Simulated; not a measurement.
Crystals of one structure type (anti-perovskite), relaxed and computed with plane-wave PAW r²SCAN.

| crystal | a (Å) | ΔH_f (eV/atom) | B₀ by P(V) fit (GPa) | spin order, net moment (μB/atom) |
|---|---|---|---|---|
| ScPd3C | 4.182 | -0.20 | 177 | not spin-polarised |
| Co3PdC | 3.804 | 0.17 | 209 | ferromagnetic; net 1.12 |
| GaRu3C | 3.997 | 0.07 | 267 | not spin-polarised |
| GaPd3C | [?] | [?] | [?] | not spin-polarised |

Q: Fill in the missing entries.

A: 
- GaPd3C, a (Å): 4.115
- GaPd3C, ΔH_f (eV/atom): 0.13
- GaPd3C, B₀ by P(V) fit (GPa): 178

Spin orders computed, not proven ground states: Co3PdC, anti-perovskite ferromagnetic. Typed or built starts, not in the databases checked: ScPd3C, anti-perovskite; Co3PdC, anti-perovskite; GaRu3C, anti-perovskite; GaPd3C, anti-perovskite. All cells were relaxed under the symmetry of their starts (and spin orders); stability against distortions was not tested throughout. Named crystals with no word on spin ran without spin polarisation. Spin–orbit coupling is left out wherever it is not named.

Potentials: the earlier of the program's two PAW sets. The files were generated under PBE; for other functionals the program regenerates the frozen cores, and for LDA and PBEsol the local potential too.

Formation energies count from the lowest solids of the elements computed at the same level, not from gases.
